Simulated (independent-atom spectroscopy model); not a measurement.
X-ray reflectivity of ZnSe / BaTiO₃ / InP

Model calculation of the specular X-ray reflectivity by Parratt recursion with Névot-Croce roughness and Henke factors; no beam divergence or background; θ is the grazing angle of incidence, not 2θ. Photon energy 6930.3 eV; layers from the top.

```
 layer  density (g/cm³)  thickness (nm)  roughness of its top (nm)
  ZnSe             5.11            8.81                       0.94
BaTiO₃             5.16            21.1                       0.68
   InP             4.81       substrate                       0.91
```

(θ (°), log₁₀ R): (0.090, -0.01), (0.130, -0.02), (0.170, -0.02), (0.210, -0.03), (0.250, -0.04), (0.290, -0.06), (0.330, -0.13), (0.370, -0.42), (0.410, -0.91), (0.450, -1.25), (0.490, -1.63), (0.530, -1.91), (0.570, -2.07), (0.610, -2.26), (0.650, -2.39), (0.690, -2.43), (0.730, -2.53), (0.770, -2.68), (0.810, -2.81), (0.850, -2.90), (0.890, -3.06), (0.930, -3.27), (0.970, -3.45), (1.010, -3.57), (1.050, -3.74), (1.090, -3.93), (1.130, -4.02), (1.170, -4.02), (1.210, -4.09), (1.250, -4.19), (1.290, -4.26), (1.330, -4.29), (1.370, -4.40), (1.410, -4.57), (1.450, -4.74), (1.490, -4.87), (1.530, -5.04), (1.570, -5.29), (1.610, -5.54), (1.650, -5.61)

The reflectivity stays below one half from 0.37° on. Away from its ends the grid shows no minima deeper than 0.02 in log₁₀ R, and log₁₀ R is -5.6 at 1.65°.
